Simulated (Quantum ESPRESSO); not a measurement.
## PSiF3O3 (finding a planted mistake in a log)

Computed values, not a measurement. The program is pw.x of Quantum ESPRESSO 7.5 (plane-wave density functional theory). The cell is made up: 8 atoms on a quartz lattice with one site empty, with randomly drawn elements, strain and displacements, not relaxed. PseudoDojo standard norm-conserving files (v0.5 for PBE, v0.4.1 for LDA and PBEsol) set the functional; there is no spin polarisation, spin-orbit coupling or dispersion term, and the masses in the input are unused placeholders.

Intended input:

```
&control calculation='scf', pseudo_dir='./dojo.nc.sr.pbe.v0_5.standard.upf', outdir='./o', disk_io='low', tprnfor=.true., tstress=.true. /
&system ibrav=0, nat=8, ntyp=4, nbnd=30, ecutwfc=84.00895049, nosym=.true., tot_charge=0,
 occupations='smearing', smearing='fd', degauss=0.0018374661
/
&electrons conv_thr=7.350e-09, electron_maxstep=60, /
ATOMIC_SPECIES
F 1.0 F.upf
O 1.0 O.upf
P 1.0 P.upf
Si 1.0 Si.upf
CELL_PARAMETERS angstrom
5.0185 0.0008 -0.0255
-2.5085 4.315 0.0218
-0.0283 0.0116 5.6464
ATOMIC_POSITIONS angstrom
P -1.2178 1.9534 1.8864
Si 1.3057 2.3612 0.0437
F 1.3699 1.1824 4.4096
O 3.3502 0.6118 2.5683
O 2.8394 2.5402 0.6511
F 0.2689 1.7902 1.2239
O -1.081 3.1195 3.0702
F 0.7691 3.6666 4.9574
K_POINTS automatic
5 5 4 1 1 1
```

The log is shortened where brackets say so; the opening notice, blank lines, dates and the lines on written files are dropped, and the path of the files is cut. It prints rydbergs, bohrs and kilobars, and counts compression as positive stress. Where no state is partly filled, the Fermi energy that it prints is only some level between the filled and the empty states on the mesh, and need not lie in the true gap.

Log of the intended run:

```
     Program PWSCF v.7.5
     Parallel version (MPI & OpenMP), running on       4 processor cores
     Number of MPI processes:                 4
     Threads/MPI process:                     1
     [start-up lines left out]
     bravais-lattice index     =            0
     lattice parameter (alat)  =       9.4837  a.u.
     unit-cell volume          =     825.1830 (a.u.)^3
     number of atoms/cell      =            8
     number of atomic types    =            4
     number of electrons       =        48.00
     number of Kohn-Sham states=           30
     kinetic-energy cutoff     =      84.0090  Ry
     charge density cutoff     =     336.0358  Ry
     scf convergence threshold =      7.3E-09
     mixing beta               =       0.7000
     number of iterations used =            8  plain     mixing
     Exchange-correlation= PBE
                           (   1   4   3   4   0   0   0)
     [axes and pseudopotential details left out]
   Cartesian axes
     site n.     atom                  positions (alat units)
         1        P      tau(   1) = (  -0.2426590   0.3892348   0.3758844  )
         2        Si     tau(   2) = (   0.2601740   0.4704931   0.0087077  )
         3        F      tau(   3) = (   0.2729665   0.2356052   0.8786576  )
         4        O      tau(   4) = (   0.6675614   0.1219074   0.5117599  )
         5        O      tau(   5) = (   0.5657793   0.5061606   0.1297383  )
         6        F      tau(   6) = (   0.0535811   0.3567155   0.2438745  )
         7        O      tau(   7) = (  -0.2154002   0.6215920   0.6117685  )
         8        F      tau(   8) = (   0.1532510   0.7306073   0.9878123  )
     number of k points=    50  Fermi-Dirac smearing, width (Ry)=  0.0018
                       cart. coord. in units 2pi/alat
        k(    1) = (   0.1005388   0.1741907   0.1112470), wk =   0.0400000
        k(    2) = (   0.1016680   0.1737245   0.3334556), wk =   0.0400000
     [further k points left out]
     Dense  grid:    85861 G-vectors     FFT dimensions: (  60,  60,  64)
     Estimated max dynamical RAM per process >     172.56 MB
     Estimated total dynamical RAM >     627.37 MB
     Initial potential from superposition of free atoms
     starting charge      47.9992, renormalised to      48.0000
     Starting wfcs are   32 randomized atomic wfcs
     total cpu time spent up to now is        4.5 secs
     per-process dynamical memory:   134.8 Mb
     Self-consistent Calculation
     iteration #  1     ecut=    84.01 Ry     beta= 0.70
     Davidson diagonalization with overlap
     ethr =  1.00E-02,  avg # of iterations =  3.0
     total cpu time spent up to now is       13.2 secs
     total energy              =    -268.52932442 Ry
     estimated scf accuracy    <       2.15325224 Ry
     iteration #  2     ecut=    84.01 Ry     beta= 0.70
     Davidson diagonalization with overlap
     ethr =  4.49E-03,  avg # of iterations =  3.1
     total cpu time spent up to now is       21.5 secs
     total energy              =    -267.61130341 Ry
     estimated scf accuracy    <       9.55168211 Ry
     [iterations 3 to 11 left out]
     iteration # 12     ecut=    84.01 Ry     beta= 0.70
     Davidson diagonalization with overlap
     ethr =  5.26E-10,  avg # of iterations =  2.7
     total cpu time spent up to now is       96.0 secs
     total energy              =    -269.57506342 Ry
     estimated scf accuracy    <       0.00000007 Ry
     iteration # 13     ecut=    84.01 Ry     beta= 0.70
     Davidson diagonalization with overlap
     ethr =  1.41E-10,  avg # of iterations =  2.0
     total cpu time spent up to now is      102.7 secs
     End of self-consistent calculation
     [lines on levels left out]
     the Fermi energy is     3.1026 ev
!    total energy              =    -269.57506344 Ry
     estimated scf accuracy    <          6.4E-09 Ry
     smearing contrib. (-TS)   =      -0.00000000 Ry
     internal energy E=F+TS    =    -269.57506344 Ry
     The total energy is F=E-TS. E is the sum of the following terms:
     one-electron contribution =    -152.90051903 Ry
     hartree contribution      =      99.09742869 Ry
     xc contribution           =     -65.33324823 Ry
     ewald contribution        =    -150.43872487 Ry
     convergence has been achieved in  13 iterations
     Forces acting on atoms (cartesian axes, Ry/au):
     atom    1 type  3   force =    -0.26142509    0.06608560    0.44975003
     atom    2 type  4   force =     0.13202723   -0.06218587   -0.20342783
     atom    3 type  1   force =    -0.03045910    0.10251347    0.14430177
     atom    4 type  2   force =     0.06983971    0.10663176   -0.16457961
     atom    5 type  2   force =    -0.01746116   -0.02393064   -0.00830773
     atom    6 type  1   force =     0.10865366   -0.02512768   -0.06535296
     atom    7 type  2   force =    -0.00440676   -0.14461874   -0.20653124
     atom    8 type  1   force =     0.00323150   -0.01936790    0.05414757
     Total force =     0.705565     Total SCF correction =     0.000109
     Computing stress (Cartesian axis) and pressure
          total   stress  (Ry/bohr**3)                   (kbar)     P=      -81.39
   0.00028693  -0.00001397  -0.00035873           42.21       -2.06      -52.77
  -0.00001397  -0.00087111  -0.00038642           -2.06     -128.14      -56.84
  -0.00035873  -0.00038642  -0.00107555          -52.77      -56.84     -158.22
     init_run     :      4.05s CPU      4.33s WALL (       1 calls)
     electrons    :     97.15s CPU     98.27s WALL (       1 calls)
     forces       :      1.55s CPU      1.60s WALL (       1 calls)
     stress       :      4.40s CPU      4.41s WALL (       1 calls)
     [timing details left out]
     PWSCF        :   1m47.35s CPU   1m48.90s WALL
     JOB DONE.
```

A second run was made from an input with one planted mistake. Its log:

```
     Program PWSCF v.7.5
     Parallel version (MPI & OpenMP), running on       4 processor cores
     Number of MPI processes:                 4
     Threads/MPI process:                     1
     [start-up lines left out]
     bravais-lattice index     =            0
     lattice parameter (alat)  =       9.4837  a.u.
     unit-cell volume          =     825.1830 (a.u.)^3
     number of atoms/cell      =            8
     number of atomic types    =            4
     number of electrons       =        47.00
     number of Kohn-Sham states=           30
     kinetic-energy cutoff     =      84.0090  Ry
     charge density cutoff     =     336.0358  Ry
     scf convergence threshold =      7.3E-09
     mixing beta               =       0.7000
     number of iterations used =            8  plain     mixing
     Exchange-correlation= PBE
                           (   1   4   3   4   0   0   0)
     [axes and pseudopotential details left out]
   Cartesian axes
     site n.     atom                  positions (alat units)
         1        P      tau(   1) = (  -0.2426590   0.3892348   0.3758844  )
         2        Si     tau(   2) = (   0.2601740   0.4704931   0.0087077  )
         3        F      tau(   3) = (   0.2729665   0.2356052   0.8786576  )
         4        O      tau(   4) = (   0.6675614   0.1219074   0.5117599  )
         5        O      tau(   5) = (   0.5657793   0.5061606   0.1297383  )
         6        F      tau(   6) = (   0.0535811   0.3567155   0.2438745  )
         7        O      tau(   7) = (  -0.2154002   0.6215920   0.6117685  )
         8        F      tau(   8) = (   0.1532510   0.7306073   0.9878123  )
     number of k points=    50  Fermi-Dirac smearing, width (Ry)=  0.0018
                       cart. coord. in units 2pi/alat
        k(    1) = (   0.1005388   0.1741907   0.1112470), wk =   0.0400000
        k(    2) = (   0.1016680   0.1737245   0.3334556), wk =   0.0400000
     [further k points left out]
     Dense  grid:    85861 G-vectors     FFT dimensions: (  60,  60,  64)
     Estimated max dynamical RAM per process >     172.56 MB
     Estimated total dynamical RAM >     627.37 MB
     Initial potential from superposition of free atoms
     starting charge      47.9992, renormalised to      47.0000
     Starting wfcs are   32 randomized atomic wfcs
     total cpu time spent up to now is        4.4 secs
     per-process dynamical memory:   134.8 Mb
     Self-consistent Calculation
     iteration #  1     ecut=    84.01 Ry     beta= 0.70
     Davidson diagonalization with overlap
     ethr =  1.00E-02,  avg # of iterations =  3.0
     total cpu time spent up to now is       12.4 secs
     total energy              =    -268.64280925 Ry
     estimated scf accuracy    <       2.28125000 Ry
     iteration #  2     ecut=    84.01 Ry     beta= 0.70
     Davidson diagonalization with overlap
     ethr =  4.85E-03,  avg # of iterations =  2.1
     total cpu time spent up to now is       19.7 secs
     total energy              =    -268.89944821 Ry
     estimated scf accuracy    <       3.60737549 Ry
     [iterations 3 to 11 left out]
     iteration # 12     ecut=    84.01 Ry     beta= 0.70
     Davidson diagonalization with overlap
     ethr =  1.26E-10,  avg # of iterations =  2.6
     total cpu time spent up to now is       89.3 secs
     total energy              =    -269.67834666 Ry
     estimated scf accuracy    <       0.00000001 Ry
     iteration # 13     ecut=    84.01 Ry     beta= 0.70
     Davidson diagonalization with overlap
     ethr =  3.06E-11,  avg # of iterations =  1.9
     total cpu time spent up to now is       95.6 secs
     End of self-consistent calculation
     [lines on levels left out]
     the Fermi energy is     0.3099 ev
!    total energy              =    -269.67834666 Ry
     estimated scf accuracy    <          1.0E-09 Ry
     smearing contrib. (-TS)   =      -0.00094855 Ry
     internal energy E=F+TS    =    -269.67739811 Ry
     The total energy is F=E-TS. E is the sum of the following terms:
     one-electron contribution =    -152.68804318 Ry
     hartree contribution      =      97.86436331 Ry
     xc contribution           =     -64.41499337 Ry
     ewald contribution        =    -150.43872487 Ry
     convergence has been achieved in  13 iterations
     Forces acting on atoms (cartesian axes, Ry/au):
     atom    1 type  3   force =    -0.23667638    0.05771043    0.23401312
     atom    2 type  4   force =     0.11635937   -0.06520143   -0.24353186
     atom    3 type  1   force =    -0.02753460    0.10346347    0.14421252
     atom    4 type  2   force =     0.05131080    0.10519734   -0.08336815
     atom    5 type  2   force =     0.03693996   -0.03785806    0.05267710
     atom    6 type  1   force =     0.05020933   -0.02145783   -0.01990707
     atom    7 type  2   force =     0.00634672   -0.12303648   -0.14228283
     atom    8 type  1   force =     0.00304480   -0.01881744    0.05818717
     Total force =     0.540591     Total SCF correction =     0.000057
     Computing stress (Cartesian axis) and pressure
          total   stress  (Ry/bohr**3)                   (kbar)     P=     -200.52
  -0.00070173  -0.00002762  -0.00038040         -103.23       -4.06      -55.96
  -0.00002762  -0.00173232  -0.00032375           -4.06     -254.83      -47.62
  -0.00038040  -0.00032375  -0.00165532          -55.96      -47.62     -243.51
     init_run     :      3.93s CPU      4.15s WALL (       1 calls)
     electrons    :     90.46s CPU     91.22s WALL (       1 calls)
     forces       :      1.36s CPU      1.40s WALL (       1 calls)
     stress       :      4.40s CPU      4.41s WALL (       1 calls)
     [timing details left out]
     PWSCF        :   1m40.51s CPU   1m41.64s WALL
     JOB DONE.
```

Question: what was wrong in the second input?

Answer: the cell has the wrong charge. The input lines that differ, file-writing options aside:

```
- &system ibrav=0, nat=8, ntyp=4, nbnd=30, ecutwfc=84.00895049, nosym=.true., tot_charge=0,
+ &system ibrav=0, nat=8, ntyp=4, nbnd=30, ecutwfc=84.00895049, nosym=.true., tot_charge=1,
```

|  | intended run | run with the mistake |
| --- | --- | --- |
| free energy (eV) | -3667.756 | -3669.161 |
| smearing term -TS (eV) | 0.0000 | -0.0129 |
| pressure (GPa) | -8.14 | -20.05 |
| largest force component (eV/Å) | 11.564 | 6.261 |
| largest change of a force component (eV/Å) |  | 5.547 |
| iterations | 13 | 13 |

For scale, a rerun of the intended cell at 1437 eV and a 7 x 7 x 6 mesh moved values by no more than 0.003 eV in energy, 0.03 GPa in stress and 0.002 eV/Å in force. The charged cell sits in a uniform background, so its energy and stress rest on the program's zero of potential.